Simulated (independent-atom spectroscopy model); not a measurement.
## DyNi: photoelectron survey

Material: DyNi, density 9.213 g/cm³ (from a cell in the Crystallography Open Database). Peak areas are calculated for a homogeneous solid (computed cross sections, dipole angular factors, TPP-2M paths, tabulated binding energies of the elements, no chemical shifts). The TPP-2M gap parameter is set to 0, which shortens the paths if the solid is an insulator. Listed are full shells bound by more than 14 eV, with kinetic energy above 150 eV and area above 1 % of the strongest (a doublet is listed only if both partners pass the cuts on binding and kinetic energy, and then whole if its stronger partner passes 1 %); Auger lines and the 2s levels of N, O and F are left out, and shallow levels are bands in real solids.

Input settings:

```yaml
task: "xps"
elements: ["Dy", "Ni"]
counts: [1, 1]
density: 9.213   # g/cm^3
photon_energy: 1253.6   # eV
source_analyser_angle: 54.7   # deg
valence_electrons: 19
tpp_gap_parameter: 0.0   # eV
```

Conditions: photon energy 1253.6 eV, 54.7° between source and analyser.

```
binding energy (eV)  assignment  relative intensity
               26.3       Dy 5p                 7.3
               49.9       Dy 5s                 2.5
               66.2    Ni 3p3/2                14.4
               68.0    Ni 3p1/2                 7.5
              110.8       Ni 3s                 7.9
              153.6       Dy 4d               100.0
              293.2    Dy 4p3/2                30.5
              333.5    Dy 4p1/2                13.0
              414.2       Dy 4s                10.6
              852.7    Ni 2p3/2                67.5
              870.0    Ni 2p1/2                33.8
             1008.6       Ni 2s                15.7
```
